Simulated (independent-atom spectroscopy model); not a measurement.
# X-ray reflectivity of Co / NbN / CdTe / Au / Si

Simulated: specular X-ray reflectivity by Parratt recursion with Névot-Croce roughness and Henke factors; no beam divergence or background; θ is the grazing angle of incidence, not 2θ. Photon energy 8047.8 eV; layers from the top.

| layer | density (g/cm³) | thickness (nm) | roughness of its top (nm) |
| --- | --- | --- | --- |
| Co | 7.81 | 37.4 | 0.24 |
| NbN | 8.12 | 3.3 | 0.94 |
| CdTe | 5.84 | 3.16 | 0.52 |
| Au | 17.95 | 3.07 | 0.85 |
| Si | 2.33 | substrate | 0.77 |

```
θ (°)  log₁₀ R
 0.07    -0.02
 0.09    -0.03
 0.11    -0.04
 0.13    -0.05
 0.15    -0.06
 0.17    -0.06
 0.19    -0.07
 0.21    -0.09
 0.23    -0.10
 0.25    -0.11
 0.27    -0.13
 0.29    -0.15
 0.31    -0.18
 0.33    -0.23
 0.35    -0.30
 0.37    -0.44
 0.39    -0.62
 0.41    -0.86
 0.43    -0.91
 0.45    -1.16
 0.47    -1.35
 0.49    -1.14
 0.51    -1.50
 0.53    -1.87
 0.55    -1.35
 0.57    -1.47
 0.59    -2.52
 0.61    -1.80
 0.63    -1.45
 0.65    -1.72
 0.67    -3.83
 0.69    -1.90
 0.71    -1.56
 0.73    -1.78
 0.75    -2.93
 0.77    -2.19
 0.79    -1.73
 0.81    -1.81
 0.83    -2.47
 0.85    -2.79
 0.87    -2.01
 0.89    -1.92
 0.91    -2.29
 0.93    -3.66
 0.95    -2.51
 0.97    -2.17
 0.99    -2.31
 1.01    -3.06
 1.03    -3.46
 1.05    -2.58
 1.07    -2.48
 1.09    -2.85
 1.11    -4.23
 1.13    -3.13
 1.15    -2.78
 1.17    -2.91
 1.19    -3.52
 1.21    -3.61
 1.23    -3.10
 1.25    -3.07
```

The reflectivity stays below one half from 0.35° on. Away from its ends the grid shows 10 minima deeper than 0.02 in log₁₀ R, and log₁₀ R is -3.1 at 1.25°.
